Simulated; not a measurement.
AlCo:
```yaml
crystal:
  lattice:
    - [2.84169, 0.00000, 0.00000]
    - [0.00000, 2.84169, 0.00000]
    - [0.00000, 0.00000, 5.61281]
  atoms:
    - { symbol: Al, position: [0.00000, 0.00000, 0.75000] }
    - { symbol: Co, position: [0.50000, 0.50000, 0.00000], spin: 0.5 }
    - { symbol: Al, position: [0.00000, 0.00000, 0.25000] }
    - { symbol: Co, position: [0.50000, 0.50000, 0.50000], spin: -0.5 }
```

Relaxed with r²SCAN.

Tabulate the valence density and the electron localisation function along the shortest Al–Al contact (2.81 Å), plane-wave PAW r²SCAN.



| distance from Al (Å) | density (e/Å³) | ELF |
|---|---|---|
| 0.28 | 0.06 | 0.03 |
| 0.42 | 0.08 | 0.01 |
| 0.56 | 0.11 | 0.04 |
| 0.70 | 0.17 | 0.16 |
| 0.84 | 0.22 | 0.34 |
| 0.98 | 0.24 | 0.46 |
| 1.12 | 0.24 | 0.51 |
| 1.26 | 0.24 | 0.52 |
| 1.40 | 0.24 | 0.52 |
| 1.54 | 0.24 | 0.52 |
| 1.68 | 0.24 | 0.51 |
| 1.82 | 0.24 | 0.46 |
| 1.96 | 0.22 | 0.34 |
| 2.10 | 0.17 | 0.16 |
| 2.25 | 0.11 | 0.04 |
| 2.39 | 0.08 | 0.01 |
| 2.53 | 0.06 | 0.03 |

The density is the valence pseudo-density with augmentation charge, so density and ELF within about 1 Å of a nucleus are not all-electron values.

Space group P4/mmm (nearly CsCl type). The cell lies within 0.08 Å of space group Pm-3m (CsCl type), so the lower symmetry may be a remainder of the relaxation or due to the spin order. The r²SCAN relaxation kept the symmetry of its start, as lowered by the spin order. The final state is antiferromagnetic, chosen from 3 collinear starts compared on coarse meshes (ties went to the first, and starts can fall back to one state), not a proven ground state. Real, well-ordered CoAl is cubic and has no magnetic order, so the moments on Co and the slight tetragonal distortion are a result of r²SCAN, not a property of the compound. Other orbital occupations within this spin state were not tried.

Potentials: the later of the program's two PAW sets.
